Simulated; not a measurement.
MgF2:
Space group P4₂/mnm (No. 136); a = b = 4.698 Å, c = 3.093 Å, α = β = γ = 90.00°

```
atom  site  symmetry       x       y       z
----  ----  --------  ------  ------  ------
Mg      2a      m.mm  0.0000  0.0000  0.0000
F       4f      m.2m  0.3036  0.3036  0.0000
```

Relaxed at zero pressure with DFT-PBE with PAW potentials.

The volume is raised by 9 % and shape and atoms relax at that volume. What pressure results, and how do the axes share the change?

-6.3 GPa; a 3.4 %, b 3.4 %, c 2.0 %; the energy rises by 22 meV/atom.

The gap sampled on the k-mesh is 6.84 eV before. And after?

6.31 eV.

Give the new structure.


Space group P4₂/mnm (No. 136); a = 4.856 Å, b = 4.856 Å, c = 3.155 Å, α = 90.00°, β = 90.00°, γ = 90.00°

```json
[
 {"atom": "Mg", "site": "2a", "symmetry": "m.mm", "x": "0.0000", "y": "0.0000", "z": "0.0000"},
 {"atom": "F", "site": "4f", "symmetry": "m.2m", "x": "0.3063", "y": "0.3063", "z": "0.0000"}
]
```

The phase is kept; no other phase was compared at this pressure.

Space group P4_2/mnm (rutile). The PBE relaxation kept the symmetry of its start.

Potentials: the later of the program's two PAW sets.
